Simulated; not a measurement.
BeS (zinc blende, space group No. 216) at seven volumes, the unnamed program at the PBE level (PAW), scaled uniformly. One row is withheld.

```
V (Å³/atom)  P (GPa)  gap on the k-mesh (eV)
-----------  -------  ----------------------
13.188         10.47                    2.92
13.622             ?                       ?
14.057          3.00                    3.08
14.492          0.00                    3.15
14.927         -2.60                    3.21
15.361         -4.85                    3.26
15.796         -6.80                    3.31
```

### Question
Fit the shown pressures and predict the withheld one.

### Answer
P = (3/2)B₀(x^(7/2) − x^(5/2))[1 + (3/4)(B′ − 4)(x − 1)] with x = (V₀/V)^(2/3). Least squares on the six rows gives V₀ = 14.492 Å³/atom, B₀ = 92.9 GPa, B′ = 3.78. At V = 13.622, x = 1.0421 and P = 6.46 GPa. The run itself gave 6.46 GPa.

### Question
Do the same for the gap.

### Answer
A parabola in y = ln(V/V₀) gives E_g = 3.15 + (2.1)y + (-3)y² eV; at y = -0.0619 that is 3.00 eV. The run gave 3.00 eV.

Space group F-43m (zinc blende). The cell was relaxed with PBE under the symmetry of its start; phonons on a q-mesh show no instability. The volume moved by 29 % from the start of the relaxation.

Potentials: the later of the program's two PAW sets.
